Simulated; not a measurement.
KTaO₃:
```yaml
crystal:
  lattice:
    - [3.98413, 0.00000, 0.00000]
    - [0.00000, 3.98413, 0.00000]
    - [0.00000, 0.00000, 3.98413]
  atoms:
    - { symbol: K, position: [0.50000, 0.50000, 0.50000] }
    - { symbol: Ta, position: [0.00000, 0.00000, 0.00000] }
    - { symbol: O, position: [0.00000, 0.50000, 0.00000] }
    - { symbol: O, position: [0.50000, 0.00000, 0.00000] }
    - { symbol: O, position: [0.00000, 0.00000, 0.50000] }
```

Relaxed with PBEsol. Special points in fractions of this cell's reciprocal vectors: Γ (0.000, 0.000, 0.000); X (0.000, 0.500, 0.000); M (0.500, 0.500, 0.000); R (0.500, 0.500, 0.500).

### Question
List the band energies nearest the valence-band maximum at these points for PBEsol with spin–orbit coupling in a plane-wave PAW code.

### Answer
In eV from the valence-band maximum; about four levels below and three above (degenerate sets whole), none deeper than 8.9 eV; points with the same levels are listed once.

```json
[
 {"k": "Γ", "below": "-0.57 -0.57 -0.57 -0.57", "above": "2.01 2.01 2.01 2.01"},
 {"k": "X", "below": "-0.93 -0.93 -0.77 -0.77", "above": "2.29 2.29 4.91 4.91"},
 {"k": "M", "below": "-1.43 -1.43 -0.05 -0.05", "above": "4.93 4.93 5.19 5.19"},
 {"k": "R", "below": "0.00 0.00 0.00 0.00", "above": "6.37 6.37 6.37 6.37"}
]
```

Space group Pm-3m (cubic perovskite). The PBEsol relaxation kept the symmetry of its start. The run is not spin-polarised.

Potentials: the earlier of the program's two PAW sets. The files were generated under PBE; for other functionals the program regenerates the frozen cores, and for LDA and PBEsol the local potential too.
